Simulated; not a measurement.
Given:

Ti5Si3:
Space group P6₃/mcm (No. 193); a = b = 7.4702 Å, c = 5.1293 Å, α = β = 90.00°, γ = 120.00°

```
atom  site  symmetry       x       y       z
----  ----  --------  ------  ------  ------
Ti      4d       3.2  0.3333  0.6667  0.0000
Ti      6g       m2m  0.2503  0.2503  0.7500
Si      6g       m2m  0.3919  0.3919  0.2500
```

This is the PBE-relaxed structure.

### Question
All from PBE (plane waves, PAW), unless another level is named. Give the electronic character.

### Answer
metallic (no gap).

### Question
What about the formation energy from the elements (no fitted shifts)?

### Answer
-0.77 eV/atom.

### Question
Predict the density of states at the Fermi level.

### Answer
0.52 states/eV per atom (mean over ±0.08 eV).

Space group P6_3/mcm. The first step of the workflow began from a Materials Project structure, measured or hypothetical; the Crystallography Open Database files this formula in space group No. 193, but the cells were not matched. Its standing as an ambient phase is unchecked. The PBE relaxation kept the symmetry of its start; whether a distortion lowers the energy is not shown. No spin polarisation was allowed. The references are the lowest solids computed at this level, not always the standard phases.

Potentials: the later of the program's two PAW sets.
